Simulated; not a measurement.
## Is this ZnInO stable against decomposition?

Level of theory: DFT PBE, scalar-relativistic, plane waves, PAW. Settings: cutoff 420 eV, Γ-centred meshes spaced at most about 0.3 Å⁻¹, and about 0.25 Å⁻¹ or finer for metals (2π included), Gaussian smearing. No spin polarisation.

Energies over the elements count from the elements' standard structures at the same level (O₂ as a molecule), with no fitted energy shifts.

Temperature and zero-point effects are left out. In ZnInO Pmmm an odd number of electrons in the primitive cell allows no gap without spin; a larger cell or a magnetic state could open one.

The competitors are the elements and 11 reference phases of this chemical system (from databases or known types, among them In2O, In2O3, InO, InO2, Zn3In, Zn3In2O6, Zn5O12, ZnIn2O4), relaxed at the same level; other known phases may be missing.

The candidate was reached from: random cell.

```
Zn In O
1.0
     3.65013    0.00000    0.00000
     0.00000    4.04735    0.00000
     0.00000    0.00000    4.20577
Zn In O
1 1 1
Direct
  0.50000 0.50000 0.00000
  0.00000 0.00000 0.50000
  0.00000 0.50000 0.00000
```

Q: Is it stable, and against what?

A: Not stable. Its formation energy is -0.442 eV/atom. The lowest competing mixture at this composition is this:

```tsv
phase	space group	source	share of atoms	ΔE_f (eV/atom)
In	-	element	0.3333	-0.0017
ZnO	P6_3mc (No. 186)	COD	0.6667	-1.424
```

The lowest database cell of In (-0.0017) lies slightly below the reference, hence the non-zero entry.

The mixture lies at -0.950 eV/atom, and the candidate lies 0.51 eV/atom above it. The candidate matches no cell in the subsets of the Crystallography Open Database and the Materials Project at hand. A phase this far over the hull is unlikely to be made.
